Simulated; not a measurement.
Relaxed-ion elastic tensor of In2O3 (corundum, space group No. 167) in GPa (Voigt order), plane-wave PAW PBEsol; density 7.23 g/cm³, 12.75 Å³ per atom.

```csv
,1,2,3,4,5,6
1,282,151,113,7.3,0.0,0.0
2,151,282,113,-7.3,0.0,0.0
3,113,113,209,0.0,0.0,0.0
4,7.3,-7.3,0.0,60.6,0.0,0.0
5,0.0,0.0,0.0,0.0,60.6,7.3
6,0.0,0.0,0.0,0.0,7.3,65.7
```

### Question
Is the crystal mechanically stable?

### Answer
Yes: the smallest eigenvalue of C is 55.4 GPa.

### Question
Work out the Voigt, Reuss and Hill averages.

### Answer
K_V = 170, K_R = 163, K_H = 166; G_V = 63.8, G_R = 62.5, G_H = 63.1 GPa.

### Question
Give Young's modulus, Poisson's ratio, Pugh's ratio and the universal anisotropy index.

### Answer
E = 9KG/(3K + G) = 168 GPa; ν = 0.33; K/G = 2.64 (ductile by the Pugh limit of 1.75); A_U = 5G_V/G_R + K_V/K_R − 6 = 0.14.

### Question
Estimate the sound speeds and the Debye temperature.

### Answer
v_l = √((K + 4G/3)/ρ) = 5890 m/s, v_t = √(G/ρ) = 2950 m/s, mean 3310 m/s; Θ = (h/k)(3n/4πV)^(1/3) v_m = 422 K.

### Question
How much does each axis shrink under pressure?

### Answer
Linear compressibilities β_i = Σ_j S_ij (j = 1 to 3): x 1.5, y 1.5, z 3.2 per TPa.

Space group R-3c (corundum). The workflow started from a Materials Project entry (that database holds measured and hypothetical structures alike); the Crystallography Open Database files this formula in space group No. 167, but the cells were not matched. It is not the phase usual at ambient conditions (space group No. 206). Symmetry was held in the PBEsol relaxation; its stability against distortions is not shown here.

Potentials: the earlier of the program's two PAW sets. The files were generated under PBE; for other functionals the program regenerates the frozen cores, and for LDA and PBEsol the local potential too.
